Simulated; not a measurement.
Y₂CN₂O₂ in space group P-3m1 (No. 164; Y on 2d, C on 1a, N on 2c, O on 2d) at seven volumes, r²SCAN (plane waves, PAW), shape and atoms relaxed at each. One row is withheld.

```json
[
 {"V (Å³/atom)": "12.660", "P (GPa)": "14.96", "gap on the k-mesh (eV)": "4.50"},
 {"V (Å³/atom)": "13.078", "P (GPa)": "9.15", "gap on the k-mesh (eV)": "4.47"},
 {"V (Å³/atom)": "13.495", "P (GPa)": "4.21", "gap on the k-mesh (eV)": "4.43"},
 {"V (Å³/atom)": "13.912", "P (GPa)": "0.00", "gap on the k-mesh (eV)": "4.38"},
 {"V (Å³/atom)": "14.330", "P (GPa)": "-3.58", "gap on the k-mesh (eV)": "4.32"},
 {"V (Å³/atom)": "14.747", "P (GPa)": "?", "gap on the k-mesh (eV)": "?"},
 {"V (Å³/atom)": "15.165", "P (GPa)": "-9.15", "gap on the k-mesh (eV)": "4.15"}
]
```

Task: Fit the shown pressures and predict the withheld one.

Result: P = (3/2)B₀(x^(7/2) − x^(5/2))[1 + (3/4)(B′ − 4)(x − 1)] with x = (V₀/V)^(2/3). Least squares on the six rows gives V₀ = 13.913 Å³/atom, B₀ = 129 GPa, B′ = 4.44. At V = 14.747, x = 0.9619 and P = -6.60 GPa. The run itself gave -6.61 GPa.

Task: Do the same for the gap.

Result: A parabola in y = ln(V/V₀) gives E_g = 4.38 + (-2.0)y + (-8)y² eV; at y = 0.0582 that is 4.24 eV. The run gave 4.26 eV.

The workflow started from a Materials Project entry (that database holds measured and hypothetical structures alike); the Crystallography Open Database copy checked does not list it. Its standing as an ambient phase is unchecked. The r²SCAN relaxation kept the symmetry of its start; its stability against distortions is not shown here. No spin polarisation was allowed. Scalar-relativistic: spin–orbit coupling is off unless named, which matters more the heavier the elements.

Potentials: the later of the program's two PAW sets.
